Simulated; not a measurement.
Hf2Si in space group R-3m (No. 166; Hf on 6c, Si on 3a) at seven volumes, LDA (plane waves, PAW), shape and atoms relaxed at each. One row is withheld.

```
V (Å³/atom)  P (GPa)
-----------  -------
17.930         13.16
18.522          8.14
19.113          3.78
19.704          0.00
20.295             ?
20.886         -6.14
21.477         -8.60
```

Question: Fit the shown pressures and predict the withheld one.

Answer: Third-order Birch–Murnaghan: P = (3/2)B₀(x^(7/2) − x^(5/2))[1 + (3/4)(B′ − 4)(x − 1)] with x = (V₀/V)^(2/3). Least squares on the six rows gives V₀ = 19.704 Å³/atom, B₀ = 117.2 GPa, B′ = 3.70. At V = 20.295, x = 0.9805 and P = -3.28 GPa. The run itself gave -3.29 GPa.

The start of the workflow was typed in or built on a structure type; neither database checked (COD, Materials Project) lists it. Its standing as an ambient phase is unchecked. The cell was relaxed with LDA under the symmetry of its start; whether a distortion lowers the energy is not shown. No spin polarisation was allowed. The volume moved by -41 % from the start of the relaxation. Scalar-relativistic: spin–orbit coupling is off unless named, which matters more the heavier the elements.

Potentials: the earlier of the program's two PAW sets. The files were generated under PBE; for other functionals the program regenerates the frozen cores, and for LDA and PBEsol the local potential too.
